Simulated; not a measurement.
NaZnSb:
```
CELL_PARAMETERS angstrom
      4.47092     0.00000     0.00000
      0.00000     4.47092     0.00000
      0.00000     0.00000     7.50007
ATOMIC_POSITIONS crystal
  Na 0.00000 0.50000 0.34261
  Na 0.50000 0.00000 0.65739
  Zn 0.50000 0.50000 0.00000
  Zn 0.00000 0.00000 0.00000
  Sb 0.50000 0.00000 0.22315
  Sb 0.00000 0.50000 0.77685
```

Relaxed with PBE.

Problem. Map the valence electron density (e/Å³), cut off at 2 on the plane through (0.000, 0.500, 0.343) spanned by u = [1, 0, 0] and v = [0, 0, 1] in lattice vectors, from plane-wave PAW PBE.

Solution. x is the fraction of u, y of v (the angle between them is 90°; rows are the nearest grid lines); atoms in the plane: Na at (0.00, 0.00), Zn at (0.50, 0.66), Sb at (0.00, 0.43).
```
|99991000000000000019999|
|99930000000000000003999|
|98310000000000000001389|
|00000000000000000000000|
|00000000000000000000000|
|00000000011111000000000|
|00000001248984210000000|
|00000012799999721000000|
|00000013999999931000000|
|11111112499999421111111|
|33221111123332111112233|
|98532111111111111123589|
|99994211000000011249999|
|99995210000000001259999|
|99994210000000001249999|
|98532100000000000123589|
|33221100000000000112233|
|11100000000000000000111|
|00000000000000000000000|
|00000000000000000000000|
|00000000000000000000000|
|98310000000000000001389|
|99930000000000000003999|
|99991000000000000019999|
```
Scale: ten equal steps from 0.015 (start of '0') to 2.00 (end of '9'), in the order '0123456789'; x runs from 0.000 to 1.00, y from 0.000 (bottom) to 1.00 (top).

The density is the valence pseudo-density with augmentation charge, so density and ELF within about 1 Å of a nucleus are not all-electron values.

Space group P4/nmm. The workflow started from a Materials Project entry (that database holds measured and hypothetical structures alike); the Crystallography Open Database files this formula in space group No. 129, but the cells were not matched. Its standing as an ambient phase is unchecked. The cell was relaxed with PBE under the symmetry of its start; of distortions, only those at the zone centre were tested. Spin–orbit coupling is left out wherever it is not named.

Potentials: the later of the program's two PAW sets.
